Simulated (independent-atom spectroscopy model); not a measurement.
Calculated thin-foil intensities (RBEB ionisation, xraylib yields and rates) for an ideal detector. Only a fixed set of main lines is modelled (Kα, Kβ; from Sc Lℓ, Lη, Lα, Lβ1-4,6,15, Lγ1-3; from Gd Mα and Mβ, which are rough), and Siegbahn partners within 80 eV are merged at their weighted mean. Lines under 0.5 % are left out. Conditions: 60 keV beam, spectrum up to 40 keV.

Question: Which composition gives this spectrum?

| energy (keV) | relative intensity |
| --- | --- |
| 1.582 | 100.0 |
| 1.633 | 27.7 |
| 2.050 | 88.5 |
| 2.127 | 41.1 |
| 6.753 | 1.9 |
| 7.650 | 42.3 |
| 8.266 | 2.0 |
| 8.607 | 3.4 |
| 8.709 | 17.7 |
| 8.847 | 4.4 |
| 9.048 | 7.3 |
| 9.362 | 4.2 |
| 9.443 | 36.8 |
| 10.144 | 3.2 |
| 10.490 | 1.9 |
| 10.854 | 1.8 |
| 11.071 | 14.4 |
| 11.235 | 2.1 |
| 11.248 | 7.6 |
| 12.942 | 2.8 |
| 13.361 | 0.58 |

In this model the signal per atom, relative to the largest, is 1.00 for the peak at 1.582, 0.885 for the peak at 2.050.

A. Lu₅Pt₃
B. LuPt
C. LuPt₃
D. Lu₃Pt

Answer: B. Assignments: 1.582 Lu Mα1,2, 1.633 Lu Mβ, 2.050 Pt Mα1,2, 2.127 Pt Mβ, 6.753 Lu Lℓ, 7.650 Lu Lα1,2, 8.266 Pt Lℓ, 8.607 Lu Lβ4, 8.709 Lu Lβ1, 8.847 Lu Lβ3, 9.048 Lu Lβ2,15, 9.362 Pt Lα2, 9.443 Pt Lα1, 10.144 Lu Lγ1, 10.490 Lu Lγ2,3, 10.854 Pt Lβ4, 11.071 Pt Lβ1, 11.235 Pt Lβ3, 11.248 Pt Lβ2,15, 12.942 Pt Lγ1, 13.361 Pt Lγ3. Intensity over signal per atom gives Lu 100.0/1.00 ≈ 100, Pt 88.5/0.885 ≈ 100, in the ratio 1 : 1.
